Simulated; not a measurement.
As2Ru:
```yaml
crystal:
  lattice:
    - [5.48300, 0.00000, 0.00000]
    - [0.00000, 6.23882, 0.00000]
    - [0.00000, 0.00000, 3.01014]
  atoms:
    - { symbol: As, position: [0.32901, 0.86538, 0.50000] }
    - { symbol: As, position: [0.67099, 0.13462, 0.50000] }
    - { symbol: As, position: [0.82901, 0.63462, 0.00000] }
    - { symbol: As, position: [0.17099, 0.36538, 0.00000] }
    - { symbol: Ru, position: [0.50000, 0.50000, 0.50000] }
    - { symbol: Ru, position: [0.00000, 0.00000, 0.00000] }
```

Relaxed with PBE. Special points in fractions of this cell's reciprocal vectors: Γ (0.000, 0.000, 0.000); X (0.500, 0.000, 0.000); S (0.500, 0.500, 0.000); Y (0.000, 0.500, 0.000); Z (0.000, 0.000, 0.500); U (0.500, 0.000, 0.500); R (0.500, 0.500, 0.500); T (0.000, 0.500, 0.500).

**Question.** List the band energies nearest the valence-band maximum at these points for DFT-PBE with PAW potentials.

**Answer.** In eV from the valence-band maximum; about four levels below and three above (degenerate sets whole), none deeper than 8.9 eV; points with the same levels are listed once.

```tsv
k	below	above
Γ	-1.01 -0.49 -0.42 -0.30	2.02 2.56 3.70
X	-0.78 -0.78 -0.46 -0.46	3.39 3.39 4.05 4.05
S	-0.60 -0.60 -0.35 -0.35	1.91 1.91 4.18 4.18
Y	-0.52 -0.52 -0.36 -0.36	2.89 2.89 3.16 3.16
Z	-1.05 -1.05 -0.55 -0.55	1.09 1.09 2.59 2.59
U	-1.58 -1.58 -0.92 -0.92	1.64 1.64 2.66 2.66
R	-1.37 -1.37 -0.10 -0.10	1.18 1.18 2.88 2.88
T	-1.56 -1.56 -0.08 -0.08	1.06 1.06 1.28 1.28
```

Space group Pnnm. The workflow started from a Materials Project entry (that database holds measured and hypothetical structures alike); the Crystallography Open Database files this formula in space group No. 58, but the cells were not matched. Whether it is the stable phase at ambient conditions was not checked. The cell was relaxed with PBE under the symmetry of its start; whether a distortion lowers the energy is not shown. No spin polarisation was allowed. Scalar-relativistic: spin–orbit coupling is off unless named, which matters more the heavier the elements.

Potentials: the earlier of the program's two PAW sets.
